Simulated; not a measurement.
**Question.** Each is relaxed and computed with DFT-r²SCAN with PAW potentials. Which is the only metal?
(A) SiGe, Pmma (Si on 2e, Ge on 2f)
(B) SiO2, I4/mmm (Si on 8h, O on 8f, O on 8i)
(C) K2PdC2, P-3m1 (K on 2d, Pd on 1a, C on 2c)
(D) LaGe2Pd2, I4/mmm (La on 2a, Ge on 4e, Pd on 4d)

**Answer.** D, LaGe2Pd2, I4/mmm (La on 2a, Ge on 4e, Pd on 4d). LaGe2Pd2: metal; SiGe: gap 0.58 eV (indirect); K2PdC2: gap 1.58 eV; SiO2: gap 6.08 eV. Typed or built starts, not in the databases checked: SiGe, Pmma (Si on 2e, Ge on 2f). Not the usual ambient phase: SiO2, I4/mmm (Si on 8h, O on 8f, O on 8i). Standing as an ambient phase not checked: LaGe2Pd2, I4/mmm (La on 2a, Ge on 4e, Pd on 4d); K2PdC2, P-3m1 (K on 2d, Pd on 1a, C on 2c). Unstable at this level: SiO2, I4/mmm (Si on 8h, O on 8f, O on 8i). All cells were relaxed under the symmetry of their starts (and spin orders); stability against distortions was not tested throughout. Rows with no word on spin ran without spin polarisation. Scalar-relativistic: spin–orbit coupling is off unless named, which matters more the heavier the elements.

Potentials: the later of the program's two PAW sets.
